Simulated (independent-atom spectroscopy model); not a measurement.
Model calculation of the angle-resolved photoelectron peak ratio of a uniform film on a substrate, with effective attenuation lengths from TPP-2M inelastic mean free paths (nominal band gaps) corrected for elastic scattering by the single-scattering albedo, Dirac-Hartree-Slater cross sections, magic-angle geometry in the dipole approximation. Angles are from the surface normal. Film SrTiO₃ (4.84 g/cm³) on Si (2.33 g/cm³), photon energy 1486.7 eV, peaks O 1s (film) and Si 2s (substrate).

Attenuation lengths: 1.62 nm for the film peak in the film, 2.16 nm for the substrate peak in the film and 2.75 nm in the substrate.

Q: The model is R = R∞·[1 − exp(−d/(L_f cos θ))]/exp(−d/(L_s cos θ)), with L_f and L_s the lengths of the film and substrate peaks in the film, and R∞ = 1.716 the ratio of the two bulk signals. How thick is the film?

| emission angle (°) | film/substrate ratio |
| --- | --- |
| 0 | 1.01 |
| 10 | 1.03 |
| 20 | 1.08 |
| 30 | 1.19 |
| 40 | 1.38 |
| 45 | 1.52 |
| 50 | 1.71 |
| 55 | 1.98 |

A: d = 0.83 nm. At normal emission 1 − exp(−d/L_f) = 0.400 and exp(−d/L_s) = 0.681, which gives R ≈ 1.01.
